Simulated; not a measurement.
Input:

Input:
```yaml
crystal:
  lattice:
    - [2.1563314162, -5.2244171999, 0.0]
    - [2.1563314162, 5.2244171999, 0.0]
    - [0.0, 0.0, 7.3105985198]
  atoms:
    - { symbol: Y, position: [0.9325482918, 0.0674517082, 0.75] }
    - { symbol: Y, position: [0.0674517082, 0.9325482918, 0.25] }
    - { symbol: In, position: [0.644590527, 0.355409473, 0.9502234599] }
    - { symbol: In, position: [0.355409473, 0.644590527, 0.0497765401] }
    - { symbol: In, position: [0.355409473, 0.644590527, 0.4502234599] }
    - { symbol: In, position: [0.644590527, 0.355409473, 0.5497765401] }
    - { symbol: Ni, position: [0.2129927599, 0.7870072401, 0.75] }
    - { symbol: Ni, position: [0.7870072401, 0.2129927599, 0.25] }
kpoints:
  mp_grid: { grid: [10, 10, 6] }
hamiltonian:
  xc: r2scan
  pseudopotentials: { kind: paw }
scf:
  occupations: { method: gaussian, width: 0.1 }
relax:
  f_tol: 0.01
  max_steps: 60
  cell: { stress_tol: 0.008 }
output: { eigenvalues: true }
```

Output (shortened):

```
Pseudopotential: Y, paw, valence charge 11
Pseudopotential: In, paw, valence charge 13
Pseudopotential: Ni, paw, valence charge 18
Functional definition: r2SCAN
Crystal: 8 atoms, lattice volume = 164.716 Å³
Basis set: ecut = 500 eV, 4195 PW (Γ), exchange–correlation on 180×180×216 points (64 copies of the dense FFT grid, shifted against one another)
Bands: 66, of which v1, the nominal top of the filled ones, is band 55 counted from 1 (54 counted from 0)
Symmetry: 8 space group operations
Space group: Cmcm (ITA 63), of the structure as read, at distance tolerance 5.5e-5 Å
k-points: 124 of 600
SCF 1 converged in 11 iterations: F = -41861.648423 eV  dr2 = 8.06e-8
relax step   1: F+E_penalty+E_count = -41861.64842265 eV  Δ(F+E_penalty+E_count) = +0.000e0 eV  max|allowed force component| = 1.183e-2 eV/Å  Δτ_max = 0.0000 Å  P = +0.001 GPa  Ω = 164.716 Å³  (11 SCF iters, dr2 threshold 1.00e-7 eV, accepted)
Crystal: 8 atoms, lattice volume = 164.781 Å³
Basis set: ecut = 500 eV, 4203 PW (Γ), exchange–correlation on 180×180×216 points (64 copies of the dense FFT grid, shifted against one another)
SCF 2 converged in 7 iterations: F = -41861.648648 eV  dr2 = 2.58e-8
relax step   2: F+E_penalty+E_count = -41861.64864827 eV  Δ(F+E_penalty+E_count) = -2.256e-4 eV  max|allowed force component| = 8.915e-3 eV/Å  Δτ_max = 0.0039 Å  P = -0.016 GPa  Ω = 164.781 Å³  energy of the carried Pulay correction = -1.996e-5 eV  (7 SCF …
Crystal: 8 atoms, lattice volume = 164.730 Å³
SCF 3 converged in 7 iterations: F = -41861.648688 eV  dr2 = 3.12e-9
relax step   3: F+E_penalty+E_count = -41861.64868799 eV  Δ(F+E_penalty+E_count) = -3.971e-5 eV  max|allowed force component| = 7.663e-3 eV/Å  Δτ_max = 0.0014 Å  P = +0.009 GPa  Ω = 164.730 Å³  energy of the carried Pulay correction = -4.355e-6 eV  (7 SCF …
Crystal: 8 atoms, lattice volume = 164.741 Å³
SCF 4 converged in 6 iterations: F = -41861.648704 eV  dr2 = 2.16e-9
relax step   4: F+E_penalty+E_count = -41861.64870401 eV  Δ(F+E_penalty+E_count) = -1.603e-5 eV  max|allowed force component| = 1.858e-3 eV/Å  Δτ_max = 0.0007 Å  P = +0.002 GPa  Ω = 164.741 Å³  energy of the carried Pulay correction = -7.602e-6 eV  (6 SCF …
Crystal: 8 atoms, lattice volume = 164.741 Å³
SCF 5 converged in 8 iterations: F = -41861.648722 eV  dr2 = 6.90e-13
relax step   5: F+E_penalty+E_count = -41861.64872232 eV  Δ(F+E_penalty+E_count) = -1.830e-5 eV  max|allowed force component| = 1.825e-3 eV/Å  Δτ_max = 0.0000 Å  P = +0.002 GPa  Ω = 164.741 Å³  stress off target by 3.66e-3 GPa  SCF on the basis re-selected at …
SCF converged after 8 iterations
Free energy (F): -41861.648722 eV
Harris-Foulkes:  -41861.648722 eV  (|F-HF|=1.46e-11)
Internal energy: -41861.635146 eV  (E = F + TS)
E sigma→0 (E₀):  -41861.641934 eV
Entropy (-TS):   -0.013576 eV (-1.697 meV/atom)
Fermi energy:    12.866495 eV
--- Per-component energies (eV) ---
  E_band       = -957.053706
  E_kinetic    = 2155.742665
  E_local      = -14775.227417  (includes V_loc(G=0)·N_el)
  E_nonlocal   = 2853.646248
  E_hartree    = 6167.010464
  E_xc         = -1301.505963
  E_vxc        = -1112.134459  (∫ρ·V_xc dr)
  E_paw        = -25715.833292  (= ΣΔE_a)
  E_vpaw       = -2485.450734  (= ΣTr[D̂ρ^β])
  E_aug_tail   = 0.000501  (compensation charges beyond the density's cutoff)
  E_vtau       = 72.348563  (kinetic-family band-sum trace: ∫τ·v_τ [+ j·A + Jᵃ·Aᵃ] dr)
  E_ewald      = -11248.422492
  E_core_change = 2.954139  (= ΣΔE_core)
  E_smearing   = -0.013576  (= −TS)
  E_closure    = 0.000000  (closes the sum)
  Σ components = -41861.648722   (vs F -41861.648722, Δ=0.00e0)
--- Forces (eV/Å), atoms counted from 1 ---
  atom   1  Y      0.00000000    -0.00111230     0.00000000
  atom   2  Y      0.00000000     0.00111230     0.00000000
  atom   3  In     0.00000000    -0.00004059     0.00041120
  atom   4  In     0.00000000     0.00004059    -0.00041120
  atom   5  In     0.00000000     0.00004059     0.00041120
  atom   6  In     0.00000000    -0.00004059    -0.00041120
  atom   7  Ni     0.00000000     0.00182502     0.00000000
  atom   8  Ni     0.00000000    -0.00182502     0.00000000
  max |Σ_I F_I| component: 3.47e-18 eV/Å
--- Stress (GPa, compression-positive) ---
        0.003656       0.000000       0.000000
        0.000000       0.003630       0.000000
        0.000000       0.000000      -0.001242
  P = ⅓ Tr σ = 0.0020 GPa (0.020 kbar)
--- Band table (eV; the first three rows and the last of 124) ---
  k-point 0: bands = ["-93.6140", "-93.6140", "-52.5863", "-52.5862", "-52.5461", "-52.5461", "-52.5017", "-52.5017", "-31.5249", "-31.5171", "-11.0010", "-10.8763", "-10.8531", "-10.8384", "-10.8245", "-10.8210", "-2.2592", "-2.2024", "-2.1478", "-2.1158", …
  k-point 1: bands = ["-93.6140", "-93.6140", "-52.5863", "-52.5862", "-52.5461", "-52.5461", "-52.5017", "-52.5017", "-31.5244", "-31.5176", "-10.9937", "-10.8874", "-10.8521", "-10.8394", "-10.8216", "-10.8203", "-2.2500", "-2.1944", "-2.1500", "-2.1153", …
  k-point 2: bands = ["-93.6140", "-93.6140", "-52.5863", "-52.5862", "-52.5461", "-52.5461", "-52.5017", "-52.5017", "-31.5230", "-31.5191", "-10.9734", "-10.9134", "-10.8494", "-10.8421", "-10.8186", "-10.8180", "-2.2261", "-2.1811", "-2.1510", "-2.1155", …
  k-point 123: bands = ["-93.6140", "-93.6140", "-52.5863", "-52.5863", "-52.5461", "-52.5461", "-52.5017", "-52.5017", "-31.5208", "-31.5208", "-10.9455", "-10.9455", "-10.8454", "-10.8454", "-10.8225", "-10.8225", "-2.2335", "-2.2335", "-2.1797", "-2.1797", …
--- Relaxed structure (4 steps of the walk, 4 accepted, 1 SCFs on fresh bases) ---
  F+E_penalty+E_count = -41861.64872232 eV   max|allowed force component| = 1.825e-3 eV/Å   (the final SCF, on the basis selected at the relaxed cell)
  cell:  # Å, volume = 164.7408 Å³
    - [2.155987158938128, -5.233839945425845, 0.0]
    - [2.155987158938128, 5.233839945425845, 0.0]
    - [0.0, 0.0, 7.299693920229601]
  atoms:
    - { symbol: Y, position: [0.9324708758250406, 0.06752912417495932, 0.7500000000000001] }
    - { symbol: Y, position: [0.06752912417495932, 0.9324708758250406, 0.25] }
    - { symbol: In, position: [0.6446222467424281, 0.3553777532575719, 0.9502788430882446] }
    - { symbol: In, position: [0.3553777532575719, 0.6446222467424281, 0.049721156911755555] }
    - { symbol: In, position: [0.3553777532575719, 0.6446222467424281, 0.4502788430882445] }
    - { symbol: In, position: [0.6446222467424281, 0.3553777532575719, 0.5497211569117555] }
    - { symbol: Ni, position: [0.2125950680448606, 0.7874049319551394, 0.7500000000000001] }
    - { symbol: Ni, position: [0.7874049319551394, 0.2125950680448606, 0.25] }
```

Cost: about 11 core-minutes (a rough figure) on shared cores.

The first step of the workflow began from a Materials Project structure, measured or hypothetical; the Crystallography Open Database files this formula in space group No. 63, but the cells were not matched. Its standing as an ambient phase is unchecked. Symmetry was held in the r²SCAN relaxation; its stability against distortions is not shown here. The run is not spin-polarised. Spin–orbit coupling is left out wherever it is not named.

Potentials: the later of the program's two PAW sets.

The program is a plane-wave DFT code.
